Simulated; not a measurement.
**P₂S₃: 33S nuclear quadrupole resonance**

Cell: a computed structure from the Materials Project (it need not be an observed phase).

```cif
data_P2S3
_symmetry_space_group_name_H-M 'P2_1/m'
_symmetry_Int_Tables_number 11
_cell_length_a 6.7749
_cell_length_b 10.8010
_cell_length_c 7.0560
_cell_angle_alpha 90.000
_cell_angle_beta 90.892
_cell_angle_gamma 90.000
loop_
_atom_site_label
_atom_site_type_symbol
_atom_site_symmetry_multiplicity
_atom_site_Wyckoff_symbol
_atom_site_fract_x
_atom_site_fract_y
_atom_site_fract_z
P1 P 4 f 0.7539 0.1137 0.7307
P5 P 2 e 0.7917 0.2500 0.4899
P7 P 2 e 0.3307 0.2500 0.6112
S9 S 4 f 0.8916 0.5413 0.7471
S13 S 4 f 0.4445 0.0929 0.7528
S17 S 2 e 0.8509 0.2500 0.9289
S19 S 2 e 0.5172 0.2500 0.3655
```

One atom of each set is listed.

All values are calculated (DFT, PBE, plane waves and PAW, scalar-relativistic, 420 eV cutoff, Γ-centred 4×3×4 k-points, Fermi–Dirac smearing 0.02 eV), not measured.

33S: I = 3/2, Q = -69.40 mb (year-2017 value). Static lattice, zero field.

Problem. Predict the zero-field 33S lines of each site.

Solution. For I = 3/2 there is one line, ν = (|C_Q|/2)(1 + η²/3)^½.

```json
{"site": "S9", "atoms": "4", "V_zz (10²¹ V/m²)": "18.33", "C_Q (MHz)": "-30.8", "η": "0.06", "line frequencies (MHz)": "15.4"}
{"site": "S13", "atoms": "4", "V_zz (10²¹ V/m²)": "-19.99", "C_Q (MHz)": "33.5", "η": "0.60", "line frequencies (MHz)": "17.7"}
{"site": "S17", "atoms": "2", "V_zz (10²¹ V/m²)": "-18.44", "C_Q (MHz)": "30.9", "η": "0.63", "line frequencies (MHz)": "16.5"}
{"site": "S19", "atoms": "2", "V_zz (10²¹ V/m²)": "-19.01", "C_Q (MHz)": "31.9", "η": "0.80", "line frequencies (MHz)": "17.6"}
```

At S13 and S17 V_zz stands upright on the plane of its two bonds (within 4°) in each case. At S9 V_zz points along its bond to P (within 2°).

The largest force is 0.6 eV/Å, so the atoms aren't at the calculated equilibrium and relaxing them would move these values.

Timing: the run behind this (20 atoms in its input) took 51 s of wall time on one thread of Intel Xeon 6975P-C (Granite Rapids). Command: `dft run input.yaml --threads 1 --pin off --max-ram 2560MiB --backend cpu --events-out ev --progress --plain --runs-dir out`. The host was shared, so the time is rough. The program was a development build.
